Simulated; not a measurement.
ZrSe:
```yaml
crystal:
  lattice:
    - [3.31334, 0.00000, 0.00000]
    - [0.00000, 3.31334, 0.00000]
    - [0.00000, 0.00000, 3.31334]
  atoms:
    - { symbol: Zr, position: [0.00000, 0.00000, 0.00000] }
    - { symbol: Se, position: [0.50000, 0.50000, 0.50000] }
```

Relaxed with PBEsol. Special points in fractions of this cell's reciprocal vectors: Γ (0.000, 0.000, 0.000); X (0.000, 0.500, 0.000); M (0.500, 0.500, 0.000); R (0.500, 0.500, 0.500).

### Question
List the band energies nearest the Fermi level at these points for plane-wave PAW PBEsol with spin–orbit coupling.

### Answer
In eV from the Fermi level; about four levels below and three above (degenerate sets whole), none deeper than 8.9 eV; points with the same levels are listed once.

```tsv
k	below	above
Γ	-2.24 -2.24 -2.24 -2.24	2.11 2.11 2.11 2.11 2.11 2.11
X	-3.45 -3.45 -1.69 -1.69	2.58 2.58 3.28 3.28
M	-2.46 -2.46 -1.33 -1.33	0.16 0.16 0.20 0.20
R	-7.11 -7.11 -7.11 -7.11	2.67 2.67 3.08 3.08 3.08 3.08
```

Space group Pm-3m (CsCl type). A made-up cell: these elements were put on the sites of a structure type; neither database checked (COD, Materials Project) lists it. Its standing as an ambient phase is unchecked. Symmetry was held in the PBEsol relaxation; whether a distortion lowers the energy is not shown. No spin polarisation was allowed.

Potentials: the earlier of the program's two PAW sets. The files were generated under PBE; for other functionals the program regenerates the frozen cores, and for LDA and PBEsol the local potential too.
